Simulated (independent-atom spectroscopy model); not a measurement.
Calculated: specular X-ray reflectivity by Parratt recursion with Névot-Croce roughness and Henke factors; no beam divergence or background; θ is the grazing angle of incidence, not 2θ. Photon energy 8047.8 eV (λ = 1.5406 Å).

Task: A film of GaP lies on SiO₂ (density 2.2 g/cm³, roughness 0.7 nm). What thickness, density and surface roughness give this curve?

(θ (°), log₁₀ R): (0.100, -0.01), (0.150, -0.02), (0.200, -0.03), (0.250, -0.25), (0.300, -0.58), (0.350, -1.06), (0.400, -1.73), (0.450, -2.47), (0.500, -2.47), (0.550, -2.34), (0.600, -2.41), (0.650, -2.63), (0.700, -3.02), (0.750, -3.59), (0.800, -3.94), (0.850, -3.70), (0.900, -3.56), (0.950, -3.61), (1.000, -3.81), (1.050, -4.18), (1.100, -4.80), (1.150, -5.27), (1.200, -4.86), (1.250, -4.65), (1.300, -4.66), (1.350, -4.83), (1.400, -5.18), (1.450, -5.83), (1.500, -6.97), (1.550, -6.08), (1.600, -5.76), (1.650, -5.71), (1.700, -5.85), (1.750, -6.16), (1.800, -6.74), (1.850, -8.24), (1.900, -7.37), (1.950, -6.90), (2.000, -6.81), (2.050, -6.90), (2.100, -7.16), (2.150, -7.61), (2.200, -8.29), (2.250, -8.40), (2.300, -8.05), (2.350, -7.94), (2.400, -8.01), (2.450, -8.21), (2.500, -8.54), (2.550, -8.95)

Result: The curve was made with thickness 12 nm, density 3.93 g/cm³ and roughness 0.9 nm. In a fit the fringe spacing fixes the thickness, the fringe contrast, and the critical angle where the film's is the higher one, the density, and the decay at high angle the roughness. Three successive clear minima on this grid, from 1.5° to 2.25°, give λ/(2Δsin θ) ≈ 12 nm without a refraction correction.
